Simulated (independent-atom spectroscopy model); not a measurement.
Calculated thin-foil intensities (RBEB ionisation, xraylib yields and rates) for an ideal detector. Only a fixed set of main lines is modelled (Kα, Kβ; from Sc Lℓ, Lη, Lα, Lβ1-4,6,15, Lγ1-3; from Gd Mα and Mβ, which are rough), and Siegbahn partners within 80 eV are merged at their weighted mean. Lines under 0.5 % are left out. Conditions: 100 keV beam, spectrum up to 20 keV.

Q: Which composition gives this spectrum?

| energy (keV) | relative intensity |
| --- | --- |
| 1.740 | 84.8 |
| 1.836 | 2.4 |
| 2.503 | 3.7 |
| 2.660 | 1.1 |
| 2.838 | 100.0 |
| 2.990 | 37.1 |
| 3.062 | 8.6 |
| 3.087 | 0.69 |
| 3.172 | 8.1 |
| 3.329 | 3.1 |
| 3.553 | 1.5 |
| 4.289 | 1.7 |
| 4.730 | 0.52 |
| 4.838 | 43.1 |
| 5.263 | 18.9 |
| 5.276 | 2.9 |
| 5.363 | 4.4 |
| 5.613 | 7.0 |
| 6.054 | 3.1 |
| 6.335 | 1.7 |

In this model the signal per atom, relative to the largest, is 0.848 for the peak at 1.740, 1.00 for the peak at 2.838, 0.862 for the peak at 4.838.

A. CeSi₂Pd₂
B. Ce₂Si₅Pd₃
C. Ce₃SiPd₅
D. Ce₃Si₄Pd₄

A: A. Assignments: 1.740 Si Kα1,2, 1.836 Si Kβ1,3, 2.503 Pd Lℓ, 2.660 Pd Lη, 2.838 Pd Lα1,2, 2.990 Pd Lβ1, 3.062 Pd Lβ3,4, 3.087 Pd Lβ6, 3.172 Pd Lβ2,15, 3.329 Pd Lγ1, 3.553 Pd Lγ2,3, 4.289 Ce Lℓ, 4.730 Ce Lη, 4.838 Ce Lα1,2, 5.263 Ce Lβ1, 5.276 Ce Lβ4, 5.363 Ce Lβ3, 5.613 Ce Lβ2,15, 6.054 Ce Lγ1, 6.335 Ce Lγ2,3. Intensity over signal per atom gives Si 84.8/0.848 ≈ 100, Pd 100.0/1.00 ≈ 100, Ce 43.1/0.862 ≈ 50, in the ratio 2 : 2 : 1.
